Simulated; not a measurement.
CeIr₅:
```cif
data_CeIr5
_chemical_formula_sum 'Ir5 Ce1'
_space_group_name_H-M_alt 'P6/mmm'
_space_group_IT_number 191
_space_group_name_Hall '-P 6 2'
_cell_length_a 5.23555
_cell_length_b 5.23555
_cell_length_c 4.31278
_cell_angle_alpha 90.000
_cell_angle_beta 90.000
_cell_angle_gamma 120.000
loop_
_atom_site_label
_atom_site_type_symbol
_atom_site_symmetry_multiplicity
_atom_site_Wyckoff_symbol
_atom_site_fract_x
_atom_site_fract_y
_atom_site_fract_z
_atom_site_occupancy
Ir1 Ir 2 c 0.33333 0.66667 0.00000 1
Ce1 Ce 1 a 0.00000 0.00000 0.00000 1
Ir2 Ir 3 g 0.50000 0.50000 0.50000 1
```

Relaxed with PBEsol.

Task: Tabulate the valence density and the electron localisation function along the shortest Ir–Ir contact (2.62 Å), DFT-PBEsol with PAW potentials.

Result: 

```csv
distance from Ir (Å),density (e/Å³),ELF
0.26,8.88,0.53
0.39,7.91,0.65
0.52,6.05,0.68
0.65,3.90,0.61
0.79,2.17,0.48
0.92,1.17,0.35
1.05,0.74,0.30
1.18,0.57,0.33
1.31,0.53,0.36
1.44,0.57,0.33
1.57,0.74,0.30
1.70,1.17,0.35
1.83,2.17,0.48
1.96,3.90,0.61
2.09,6.05,0.68
2.23,7.91,0.65
2.36,8.88,0.53
```

The density is the valence pseudo-density with augmentation charge, so density and ELF within about 1 Å of a nucleus are not all-electron values.

The workflow started from an entry of the Crystallography Open Database (COD). Whether it is the stable phase at ambient conditions was not checked. The cell was relaxed with PBEsol under the symmetry of its start; its stability against distortions is not shown here. The workflow began spin-polarised and lost its moments. The 4f shell is in the valence. No Hubbard U is applied. Scalar-relativistic: spin–orbit coupling is off unless named, which matters more the heavier the elements.

Potentials: the later of the program's two PAW sets.
